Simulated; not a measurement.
MgO (rock salt)

```
MgO
1.0
    0.00000     2.12694     2.12694
    2.12694     0.00000     2.12694
    2.12694     2.12694     0.00000
Mg O
1 1
Direct
  0.50000   0.50000   0.50000
  0.00000   0.00000   0.00000
```

The volume is varied about the relaxed value V₀ at fixed cell shape. Symmetry pins the atoms to their sites.

Level of theory: PBE (plane waves to 420 eV, PAW, scalar-relativistic). k mesh 13×13×13 (Γ-centred), Fermi-Dirac smearing 0.05 eV. E stands for the smeared free energy. Stress and pressure are positive under compression. MgO was relaxed with its symmetry unable to fall. The relaxation of MgO began in Pnma and ended in this group. The zero of ΔE is the relaxed starting cell.

| a (Å) | ΔE (eV/atom) | P (GPa) |
|---|---|---|
| 4.1071 | 0.0535 | 19.5 |
| 4.1373 | 0.0330 | 14.7 |
| 4.1670 | ? | 10.5 |
| 4.1964 | 0.0077 | 6.6 |
| 4.2253 | 0.0019 | 3.1 |
| 4.2539 | 0.0000 | 0.0 |
| 4.2820 | 0.0018 | -2.8 |
| 4.3099 | 0.0067 | -5.4 |
| 4.3373 | 0.0146 | -7.7 |
| 4.3644 | 0.0252 | -9.8 |
| 4.3912 | ? | -11.7 |

### Question
What belongs in the gaps?

### Answer

- 4.1670, ΔE (eV/atom): 0.0179
- 4.3912, ΔE (eV/atom): 0.0381

(Under strain, the slope of the energy per volume gives the stress and its curvature an elastic modulus.)
